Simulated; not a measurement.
Input file of a DFT run on At with the program:

```yaml
crystal:
  lattice:
    - [3.8871316446, -2.5444199064, 0.0]
    - [3.8871316446, 2.5444199064, 0.0]
    - [0.0, 0.0, 10.6971388745]
  atoms:
    - { symbol: At, position: [0.84515, 0.15485, 0.1175] }
    - { symbol: At, position: [0.15485, 0.84515, 0.8825] }
    - { symbol: At, position: [0.34515, 0.65485, 0.3825] }
    - { symbol: At, position: [0.65485, 0.34515, 0.6175] }
basis:
  ecutwfc: 600
  ecutrho_ratio: 5
kpoints:
  mp_grid: { grid: [4, 4, 2] }
hamiltonian:
  xc: lda
scf:
  occupations: { method: gaussian, width: 0.05 }
output:
  forces: true
  stress: true
  eigenvalues: true
```

Output, machine lines left out:

```
Warning: basis.ecutwfc = 600 eV is below the records' recommended 620 eV, and the density's cutoff is lower with it unless basis.ecutrho_ratio is high enough to keep the records' density cutoff: compare with a run at a higher cutoff
Pseudopotentials: kind: paw
Pseudopotential: At, paw, valence charge 25, recommended cutoff 620 eV (normal), At.paw
Crystal: 4 atoms, lattice volume = 211.600 Å³
Basis set: ecut = 600 eV, 7071 PW (Γ)
Bands: 60, of which v1, the nominal top of the filled ones, is band 50 counted from 1 (49 counted from 0)
Symmetry: 8 space group operations
Space group: Cmce (ITA 64), of the structure as read, at distance tolerance 6.0e-5 Å
k-points: 14 of 32
Initial density: superposition of atomic densities (chi_scale 0.1, normalization cell)
Initial wavefunctions: pseudopotential atomic-orbital guess
Functional: x = slater, c = lda
```

```
SCF iter   1: F=—  HF=-69706.842184 eV  |F-HF|=—  |Δ(HF+E_count)|=         —  Δρ=1.62e-2  dr2=6.29e-1
SCF iter   2: F=—  HF=-69706.647181 eV  |F-HF|=—  |Δ(HF+E_count)|=   1.95e-1  Δρ=7.97e-3  dr2=1.56e-1
SCF iter   3: F=—  HF=-69706.589540 eV  |F-HF|=—  |Δ(HF+E_count)|=   5.76e-2  Δρ=9.04e-4  dr2=2.40e-3
SCF iter   4: F=—  HF=-69706.590529 eV  |F-HF|=—  |Δ(HF+E_count)|=   9.89e-4  Δρ=4.23e-4  dr2=3.68e-4
SCF iter   5: F=—  HF=-69706.590479 eV  |F-HF|=—  |Δ(HF+E_count)|=   5.00e-5  Δρ=7.78e-5  dr2=1.18e-5
SCF iter   6: F=—  HF=-69706.590642 eV  |F-HF|=—  |Δ(HF+E_count)|=   1.63e-4  Δρ=2.46e-5  dr2=1.26e-6
SCF iter   7: F=—  HF=-69706.590642 eV  |F-HF|=—  |Δ(HF+E_count)|=   3.52e-7  Δρ=7.04e-6  dr2=1.23e-7
SCF iter   8: F=-69706.590642 eV  HF=-69706.590642 eV  |F-HF|=9.60e-10  |Δ(HF+E_count)|=   5.27e-9  Δρ=1.22e-6  dr2=3.31e-9
```

```
SCF 1 converged in 8 iterations: F = -69706.590642 eV  dr2 = 3.31e-9
SCF converged after 8 iterations
Free energy (F): -69706.590642 eV
E sigma→0 (E₀):  -69706.590642 eV
Fermi energy:    5.381742 eV
--- Forces (eV/Å), atoms counted from 1 ---
  atom   1  At     0.00000000    -0.11467866     0.18107559
  atom   2  At     0.00000000     0.11467866    -0.18107559
  atom   3  At     0.00000000    -0.11467866    -0.18107559
  atom   4  At     0.00000000     0.11467866     0.18107559
--- Stress (GPa, compression-positive) ---
       -0.939364       0.000000       0.000000
        0.000000      -3.181435       0.000000
        0.000000       0.000000      -4.252250
  P = ⅓ Tr σ = -2.7910 GPa (-27.910 kbar)
```

In short (LDA): pressure -2.8 GPa, gap on the mesh 0.66 eV, largest force component 0.181 eV/Å.

Absolute energies hang on the potentials; compare differences alone.

Kohn–Sham gaps of semilocal functionals lie under measured ones, often by a third or more. For elements this heavy, spin–orbit coupling would shift levels and gaps; it isn't included here. The cutoff lies a little under the one recommended for one of the datasets. The k-mesh is coarse, so small energy differences aren't converged.

Run times: of two timed runs behind this (LDA single point; inputs of 4 atoms), the shorter took 2.7 s of wall time and the longer 73 s, on 4 threads (processor not recorded). The program was a development build.
